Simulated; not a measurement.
V2GeB2:
```yaml
crystal:
  lattice:
    - [2.98988, 0.00000, 0.00000]
    - [-1.49494, 2.58931, 0.00000]
    - [0.00000, 0.00000, 6.65656]
  atoms:
    - { symbol: V, position: [0.33333, 0.66667, 0.71383] }
    - { symbol: V, position: [0.33333, 0.66667, 0.28617] }
    - { symbol: Ge, position: [0.00000, 0.00000, 0.00000] }
    - { symbol: B, position: [0.00000, 0.00000, 0.50000] }
    - { symbol: B, position: [0.66667, 0.33333, 0.50000] }
```

Relaxed with PBEsol. Special points in fractions of this cell's reciprocal vectors: Γ (0.000, 0.000, 0.000); M (0.500, 0.000, 0.000); K (0.333, 0.333, 0.000); A (0.000, 0.000, 0.500); L (0.500, 0.000, 0.500); H (0.333, 0.333, 0.500).

Question: List the band energies nearest the Fermi level at these points for DFT-PBEsol with PAW potentials.

Answer: In eV from the Fermi level; about four levels below and three above (degenerate sets whole), none deeper than 8.9 eV; points with the same levels are listed once.

| k | below | above |
|---|---|---|
| Γ | -0.83 -0.83 -0.29 -0.29 | 0.99 0.99 1.39 |
| M | -4.11 -3.40 -2.53 -2.12 | 0.57 1.01 1.26 |
| K | -3.39 -3.09 -2.02 -0.68 | 0.71 0.83 1.32 |
| A | -0.71 -0.71 -0.43 -0.43 | 0.78 0.78 1.25 |
| L | -3.09 -3.01 -1.96 -0.24 | 1.06 1.67 1.84 |
| H | -3.02 -2.98 -2.89 -1.20 | 0.76 1.74 2.02 |

Space group P-6m2. The start of the workflow was typed in or built on a structure type; neither database checked (COD, Materials Project) lists it. Its standing as an ambient phase is unchecked. Symmetry was held in the PBEsol relaxation; whether a distortion lowers the energy is not shown. The workflow began spin-polarised and lost its moments. Scalar-relativistic: spin–orbit coupling is off unless named, which matters more the heavier the elements.

Potentials: the earlier of the program's two PAW sets. The files were generated under PBE; for other functionals the program regenerates the frozen cores, and for LDA and PBEsol the local potential too.
